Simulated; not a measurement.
Here is the system:

LiF (rock salt, space group No. 225), a = 4.007 Å, b = 4.007 Å, c = 4.007 Å, α = 90.00°, β = 90.00°, γ = 90.00°; the cell used has 2 atoms.

This is the PBEsol-relaxed structure.

Question: All from PBEsol (plane waves, PAW), unless another level is named. Predict the electron effective mass.

Answer: 0.89 mₑ (isotropic).

Question: Predict the band gap.

Answer: 9.06 eV (smallest direct gap 9.06 eV).

Question: And the valence-band maximum?

Answer: on the K–Γ line, 82 % of the way from K.

Question: Predict the weight of the valence-edge state by species (Voronoi cells).

Answer: F 96 %, Li 4 %.

Question: Next, the weight of the conduction-edge state by species (Voronoi cells)?

Answer: Li 52 %, F 48 %.

Question: Next, the conduction-band minimum?

Answer: at Γ.

Space group Fm-3m (rock salt). The PBEsol relaxation kept the symmetry of its start.

Potentials: the earlier of the program's two PAW sets. The files were generated under PBE; for other functionals the program regenerates the frozen cores, and for LDA and PBEsol the local potential too.
